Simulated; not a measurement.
Clean, relaxed (110) surface of InAs, space group F-43m (No. 216), its top face bare, its bottom face closed with H (top face towards +c; held atoms: 1, 2, 3, 4):

```xyz
16
Lattice="8.6439 0.0000 0.0000 0.0000 6.1121 0.0000 0.0000 0.0000 21.7508" Properties=species:S:1:pos:R:3 pbc="T T T"
In    2.1610    3.0561    9.4289
In    6.4829    3.0561    9.4289
As    4.3219    1.5280    9.4289
As    0.0000    1.5280    9.4289
In    4.3219   -0.0537   11.6047
In    0.0000   -0.0537   11.6047
As    6.4829    4.5090   11.6241
As    2.1610    4.5090   11.6241
In    6.4829    2.5001   13.2896
In    2.1610    2.5001   13.2896
As    0.0000    1.1776   13.9803
As    4.3219    1.1776   13.9803
H     2.1610    4.0966    8.0243
H     6.4829    4.0966    8.0243
H     4.3219    0.6351    8.2005
H     0.0000    0.6351    8.2005
```

Computed with DFT PBE+D3(BJ), scalar-relativistic, plane waves, PAW. Plane waves to 420 eV, a k mesh through Γ of 2×3×1 on the computed 18-atom cell and Gaussian smearing (0.10 eV); collinear spin. The cell repeats along c with a dipole correction in the vacuum.

OH is put on the top face, one molecule per 52.8 Å², and relaxed from 2 starts; the cell is lengthened along c to keep the vacuum. E_ads is per molecule, from the clean relaxed slab and the free relaxed molecule; negative means bound; no zero-point or thermal terms, forces under 0.04 eV/Å, and the free molecule is spin-polarised where open-shell. Heights count from the highest slab atom. Δp counts per cell along +c.

```tsv
start	E_ads (eV)	molecule	lowest atom's height (Å)	shortest contact	Δp (e·Å)
open bond down, lowest atom O over a top As site	-2.09	whole	0.89	O–As 1.85 Å	-0.019
open bond down, lowest atom O over a hollow As-In-As site	-2.28	whole	1.20	O–In 2.04 Å	-0.293
```

Each end is the local minimum that its start leads to.

Wall-clock times, where recorded: PBE+D3(BJ) single point (3 runs, 2 to 18 atoms), 2.8 to 3.7 s each on 8 threads; PBE+D3(BJ) cell relaxation (2 atoms), 4.5 s on 8 threads; PBE+D3(BJ) relaxation (3 runs, 16 to 18 atoms), 2.3 to 5.3 min each on 4 to 8 threads. They ran on various AMD EPYC and Intel Xeon processors. Launch command of the longest: `dft run input.yaml --threads 8 --pin off --max-ram 20480MiB --backend cpu --events-out ev --progress --plain --runs-dir out`. This isn't a like-for-like benchmark. The hosts were shared, and the program was a development build.
